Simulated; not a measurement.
Zr2SN2:
```
CELL_PARAMETERS angstrom
      3.62669     0.00000     0.00000
     -1.81334     3.14080     0.00000
      0.00000     0.00000     6.44989
ATOMIC_POSITIONS crystal
  Zr 0.66667 0.33333 0.29610
  Zr 0.33333 0.66667 0.70390
  S  0.00000 0.00000 0.00000
  N  0.33333 0.66667 0.36525
  N  0.66667 0.33333 0.63475
```

Relaxed with PBE. Special points in fractions of this cell's reciprocal vectors: Γ (0.000, 0.000, 0.000); M (0.500, 0.000, 0.000); K (0.333, 0.333, 0.000); A (0.000, 0.000, 0.500); L (0.500, 0.000, 0.500); H (0.333, 0.333, 0.500).

Q: List the band energies nearest the valence-band maximum at these points for PBE in a plane-wave PAW code.

A: In eV from the valence-band maximum; about four levels below and three above (degenerate sets whole), none deeper than 8.9 eV; points with the same levels are listed once.

```tsv
k	below	above
Γ	-4.07 -4.07 -0.96 -0.96 0.00	1.75 1.75 2.13
M	-2.12 -2.09 -1.63 -1.56	2.13 2.84 2.86
K	-3.55 -3.55 -2.30 -2.30 -1.03	0.60 2.46 3.59
A	-2.48 -1.25 -0.75 -0.75	2.29 2.29 2.41 2.41
L	-2.68 -2.30 -1.62 -1.02	2.40 2.76 2.76
H	-2.82 -2.82 -1.75 -1.75 -1.12	1.36 1.56 2.93 2.93
```

Space group P-3m1. The first step of the workflow began from a Materials Project structure, measured or hypothetical; the Crystallography Open Database files this formula in space group No. 164, but the cells were not matched. Its standing as an ambient phase is unchecked. The cell was relaxed with PBE under the symmetry of its start; whether a distortion lowers the energy is not shown. The run is not spin-polarised. Scalar-relativistic: spin–orbit coupling is off unless named, which matters more the heavier the elements.

Potentials: the later of the program's two PAW sets.
